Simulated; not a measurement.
A generated cell, not matched to a known phase here, of AlGa₃As₄: Cm (No. 8), mS16; a = 13.284 Å, b = 4.004 Å, c = 6.937 Å, α = 90.00°, β = 100.03°, γ = 90.00°. The numbers are results of PBEsol (plane waves to 420 eV, PAW, scalar-relativistic), not measurements. Element references, the lowest calculated here: As (R-3m), Al (Fm-3m), Ga (Cmce).

Total energies (eV/atom, σ → 0; comparable only within this code, potentials and settings):

| phase | E (eV/atom) |
|---|---|
| AlGa3As4 (Cm) | -3876.125 |
| As (R-3m) | -4813.025 |
| Al (Fm-3m) | -524.548 |
| Ga (Cmce) | -3743.203 |
| GaAs (F-43m) | -4278.429 |

What is the formation energy of this Cm form of AlGa3As4 from the elements?

E_f = -3876.125 − [1 × (-524.548) + 3 × (-3743.203) + 4 × (-4813.025)] / 8 = -0.34 eV/atom (-2.7 eV per formula unit).

A lower structure of this composition may exist.

Static energies, no anion corrections, no zero-point energy. Values are rounded to 0.01 eV/atom. Not shown to be the ambient phase of their composition (a lower form may be missing, and a cell relaxed within its start's symmetry can be a saddle point): AlGa3As4 (Cm). The compounds carry no spin polarisation.
